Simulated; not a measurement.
Ga3Ni2:
```
CELL_PARAMETERS angstrom
      4.07679     0.00000     0.00000
     -2.03840     3.53060     0.00000
      0.00000     0.00000     4.91690
ATOMIC_POSITIONS crystal
  Ga 0.66667 0.33333 0.36022
  Ga 0.33333 0.66667 0.63978
  Ga 0.00000 0.00000 0.00000
  Ni 0.66667 0.33333 0.85867
  Ni 0.33333 0.66667 0.14133
```

Relaxed with PBE. Special points in fractions of this cell's reciprocal vectors: Γ (0.000, 0.000, 0.000); M (0.500, 0.000, 0.000); K (0.333, 0.333, 0.000); A (0.000, 0.000, 0.500); L (0.500, 0.000, 0.500); H (0.333, 0.333, 0.500).

Task: List the band energies nearest the Fermi level at these points for PBE (plane waves, PAW).

Result: In eV from the Fermi level; about four levels below and three above (degenerate sets whole), none deeper than 8.9 eV; points with the same levels are listed once.

```json
[
 {"k": "Γ", "below": "-1.46 -1.46 -1.31 -0.98", "above": "1.40 1.40 2.94"},
 {"k": "M", "below": "-1.67 -1.36 -1.35 -1.26", "above": "0.96 1.18 3.12"},
 {"k": "K", "below": "-1.59 -1.59 -0.89 -0.89", "above": "1.23 1.98 1.98"},
 {"k": "A", "below": "-1.61 -1.61 -1.55 -1.55", "above": "1.35 2.65 2.65"},
 {"k": "L", "below": "-1.49 -1.45 -0.99 -0.21", "above": "1.41 1.66 2.61"},
 {"k": "H", "below": "-1.47 -1.21 -1.21 -0.11", "above": "6.08 6.89 6.89"}
]
```

Space group P-3m1 (La2O3 or Ni2Al3 type). The workflow started from a Materials Project entry (that database holds measured and hypothetical structures alike); the Crystallography Open Database files this formula in space group No. 164, but the cells were not matched. Its standing as an ambient phase is unchecked. Symmetry was held in the PBE relaxation; whether a distortion lowers the energy is not shown. The run is not spin-polarised. Scalar-relativistic: spin–orbit coupling is off unless named, which matters more the heavier the elements.

Potentials: the earlier of the program's two PAW sets.
